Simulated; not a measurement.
CaF$_{2}$:
```xyz
12
Lattice="5.9274 0.0000 0.0000 0.0000 3.5629 0.0000 0.0000 0.0000 6.9716" Properties=species:S:1:pos:R:3 pbc="T T T"
Ca     1.4769     0.8907     6.1972
Ca     4.4505     2.6722     0.7744
Ca     1.4868     2.6722     2.7114
Ca     4.4406     0.8907     4.2602
F      2.8386     0.8907     1.1472
F      3.0887     2.6722     5.8244
F      0.1250     2.6722     4.6330
F      5.8023     0.8907     2.3386
F      3.8095     2.6722     2.9707
F      2.1179     0.8907     4.0010
F      5.0816     0.8907     6.4565
F      0.8458     2.6722     0.5152
```

x, y and z are the axes in which the lattice vectors are written.

### Question
Give the high-frequency dielectric tensor and the Born effective charge tensors of the independent atoms from DFPT, r²SCAN in a plane-wave PAW code.

### Answer

ε∞:
```
2.32  0.00  0.00
0.00  2.33  0.00
0.00  0.00  2.34
```
Z* of atom 1 (Ca), rows: field, columns: displacement, in e:
```
 2.36   0.00  -0.03
 0.00   2.37   0.00
-0.05   0.00   2.40
```
Z* of atom 5 (F), rows: field, columns: displacement, in e:
```
-1.21   0.00  -0.01
 0.00  -1.22   0.00
 0.01   0.00  -1.13
```
Z* of atom 9 (F), rows: field, columns: displacement, in e:
```
-1.16   0.00  -0.05
 0.00  -1.15   0.00
-0.05   0.00  -1.27
```

Static charges for comparison (Bader): Ca1 +1.69, F5 -0.85, F9 -0.83 e. Born charges measure polarisation by displacement and can exceed these by far.

Space group Pnma. The first step of the workflow began from a Materials Project structure, measured or hypothetical; the Crystallography Open Database copy checked does not list it. It is not the phase usual at ambient conditions (space group No. 225). The cell was relaxed with r²SCAN under the symmetry of its start; its stability against distortions is not shown here.

Potentials: the later of the program's two PAW sets.
